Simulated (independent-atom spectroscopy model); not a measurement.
Simulated: angle-resolved photoelectron peak ratio of a uniform film on a substrate, with effective attenuation lengths from TPP-2M inelastic mean free paths (nominal band gaps) corrected for elastic scattering by the single-scattering albedo, Dirac-Hartree-Slater cross sections, magic-angle geometry in the dipole approximation. Angles are from the surface normal. Film La (5.96 g/cm³) on SiO₂ (2.2 g/cm³), photon energy 1486.7 eV, peaks La 3d5/2 (film) and O 1s (substrate).

Attenuation lengths: 1.19 nm for the film peak in the film, 1.61 nm for the substrate peak in the film and 2.59 nm in the substrate.

Task: The model is R = R∞·[1 − exp(−d/(L_f cos θ))]/exp(−d/(L_s cos θ)), with L_f and L_s the lengths of the film and substrate peaks in the film, and R∞ = 2.529 the ratio of the two bulk signals. How thick is the film?

```csv
emission angle (°),film/substrate ratio
0,16.1
10,16.7
20,18.5
30,22.3
40,30.4
45,37.8
50,50.1
55,72.4
```

Result: d = 3.1 nm. At normal emission 1 − exp(−d/L_f) = 0.927 and exp(−d/L_s) = 0.145, which gives R ≈ 16.1.
